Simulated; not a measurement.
## Formation energy of Th3Mn in the antiAuCu3 structure

Level of theory: DFT, PBEsol, scalar-relativistic, collinear spin; plane waves to 420 eV with PAW datasets, 8×8×8 k-mesh, Gaussian smearing of 0.05 eV. The datasets are the program's generated set soft_2.

The cell came from substitution into a structure type; no database entry of this phase was matched, which doesn't show that none exists.

It takes space group Pm-3m (No. 221, cubic). The conventional cell has a = 4.764 Å, b = 4.764 Å, c = 4.764 Å, α = 90.00°, β = 90.00°, γ = 90.00°. Around Th (site symmetry 4/mmm) lie 8 Th at 3.37 Å and 4 Mn at 3.37 Å. Mn (site symmetry m-3m) is surrounded by 12 Th at 3.37 Å. (Neighbours are counted to 15 % beyond the shortest distance.)

The elements were computed in their standard states with the same datasets, cutoff and functional (metals past bismuth relaxed, though not below 94.5 % of their measured volumes, the rest of the way estimated from pressure and bulk modulus). The compound's run is ferromagnetic, with site spin moments Mn 3.97 μB. Total energies depend on the potentials used, so only differences within one code and one set of settings carry meaning.

Energy of the relaxed cell (4 atoms, smearing extrapolated to zero): -43035.708 eV. Elements, in eV/atom: Th -13056.138, Mn -3868.825.

**Question.** What is the formation energy?

**Answer.** [-43035.708 − (3 × -13056.138 + 1 × -3868.825)] / 4 = 0.38 eV/atom, or 37 kJ per mole of atoms.

The value is for 0 K, without zero-point energy. A positive value means that this structure is unstable even against the elements at this level.

These numbers lack spin–orbit coupling. The run wasn't fully tested for a lower electronic state. Site moments are of spin, integrated over atomic spheres. No antiparallel order was tried.

Cost: 5 of the runs behind this (inputs of 4 atoms) took 11 to 24 s of wall time each (median 11 s), on 4 threads (processor not recorded). The program was a development build.
